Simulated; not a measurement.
**ThIn in the CrB-type structure**

Level of theory: DFT, PBEsol, scalar-relativistic, no spin polarisation; plane waves to 420 eV with PAW datasets, 8×8×8 k-mesh, Gaussian smearing of 0.05 eV; PAW files: the program's generated set soft_2.

```cif
data_structure
_symmetry_space_group_name_H-M 'Cmcm'
_symmetry_Int_Tables_number 63
_cell_length_a 4.5612
_cell_length_b 11.7057
_cell_length_c 4.3679
_cell_angle_alpha 90.000
_cell_angle_beta 90.000
_cell_angle_gamma 90.000
_cell_volume 233.21
loop_
_atom_site_label
_atom_site_type_symbol
_atom_site_symmetry_multiplicity
_atom_site_Wyckoff_symbol
_atom_site_fract_x
_atom_site_fract_y
_atom_site_fract_z
_atom_site_occupancy
Th1 Th 4 c 0.00000 0.14311 0.75000 1
In1 In 4 c 0.00000 0.41967 0.75000 1
```

This is a trial structure; measured cells of the compound in the Crystallography Open Database are in space group Pbcm.

Q: Which orbitals carry the states at the Fermi level, and how many states are there?

A: Within 0.1 eV of it: Th 6d 66 %, In 5p 18 %, Th 5f 11 % (shares among the projected shells; no valence p shell of Th is among them). The density of states at the Fermi level is about 4.4 states/eV per cell, averaged over 0.3 eV.

Density of states (tetrahedra, averaged over 0.5 eV; states/eV per cell of 4 atoms; energy in eV from the Fermi level; projections on Löwdin-orthogonalised atomic orbitals, summed over sites):

```tsv
E	total	Th 5f	Th 6d	In 5p	In 5s	Th 7s
-5.60	0.8	0.0	0.2	0.1	0.4	0.0
-5.10	0.8	0.0	0.2	0.1	0.3	0.0
-4.60	1.3	0.0	0.4	0.2	0.5	0.1
-4.10	1.6	0.0	0.4	0.3	0.6	0.1
-3.60	0.2	0.0	0.1	0.1	0.1	0.0
-3.10	0.6	0.0	0.1	0.2	0.1	0.1
-2.60	1.7	0.0	0.5	0.7	0.1	0.3
-2.10	2.2	0.1	0.8	0.9	0.1	0.3
-1.60	2.7	0.1	1.2	1.0	0.1	0.2
-1.10	4.0	0.3	2.0	1.5	0.1	0.1
-0.60	5.3	0.4	2.7	1.7	0.1	0.1
-0.10	4.9	0.5	3.2	0.9	0.0	0.1
0.40	2.5	0.6	1.5	0.2	0.0	0.0
0.90	4.8	2.6	1.7	0.3	0.1	0.1
1.40	12.6	10.1	1.7	0.4	0.1	0.1
1.90	19.6	18.2	1.0	0.2	0.0	0.0
2.40	19.1	17.2	1.6	0.2	0.0	0.0
2.90	4.6	2.1	2.2	0.2	0.0	0.0
3.40	5.2	1.3	3.3	0.3	0.1	0.1
3.90	5.3	0.6	3.9	0.4	0.2	0.2
4.40	3.7	0.5	1.8	0.5	0.7	0.2
4.90	3.9	0.4	1.7	0.6	0.7	0.5
```

Spin–orbit coupling, which matters for such heavy elements, is left out.

The PBEsol single point behind this (4 atoms in its input) needed 26 s of wall time on 4 threads (processor not recorded). Launch command: `dft run input.yaml --threads 4 --pin off --max-ram 4096MiB --backend cpu --events-out ev --progress --plain --runs-dir out`. The program was a development build.
